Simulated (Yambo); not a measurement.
**Bethe-Salpeter results for KPO$_{2}$H$_{2}$**

```xyz
12
Lattice="3.7068 -3.7262 0.0000 3.7068 3.7262 0.0000 -3.1093 0.0000 6.5924" Properties=species:S:1:pos:R:3 pbc="T T T"
H      6.1417     0.4456     0.6648
H     -1.8374    -0.4456     5.9276
H     -0.2828     0.4456     2.6314
H      4.5870    -0.4456     3.9610
O      4.0931    -1.5910     1.0549
O      0.2111     1.5910     5.5375
O      1.7657    -1.5910     2.2413
O      2.5385     1.5910     4.3511
P      2.9294    -2.3683     1.6481
P      1.3748     2.3683     4.9443
K      2.9294     1.0658     1.6481
K      1.3748    -1.0658     4.9443
```

The geometry is that of Materials Project entry mp-642648, symmetrised and not relaxed again.

BSE in Yambo on PBEsol (Quantum ESPRESSO, PseudoDojo norm-conserving, 84 Ry, no spin-orbit coupling) bands: 4×4×2 mesh, 14 valence and 20 conduction bands, static screening with 95 bands and a 3 Ry block, scissor 3.12 eV, Tamm-Dancoff; field along x.

```tsv
state	energy (eV)	states within 2 meV	relative strength	class	main transitions
1	5.73	1	< 0.01	dark	several band pairs
2	5.99	1	0.03	weak	several band pairs
3	6.41	1	< 0.01	dark	several band pairs
4	6.50	1	< 0.01	dark	several band pairs
5	6.61	1	< 0.01	dark	several band pairs
6	6.68	1	0.34	strong	several band pairs
7	6.69	1	0.01	weak	several band pairs
8	6.78	1	< 0.01	dark	several band pairs
```

These are vertical excitations (zero momentum). The direct quasiparticle gap on this mesh is 8.09 eV; counted from there, state 1 is bound by 2.36 eV. Convergence with the mesh was not shown.

Spin singlets only. Strengths are relative to the strongest of the lowest states of this run; strong means a line over 3 % of the spectrum's maximum, dark under 0.03 %. Absolute energies carry the error of the G0W0 scissor, whose convergence isn't established; the long-wavelength screening was taken along (1,1,1) although the crystal is anisotropic.

The structure is a Materials Project entry; no match was found in the copy of COD used, and its stability was not checked.
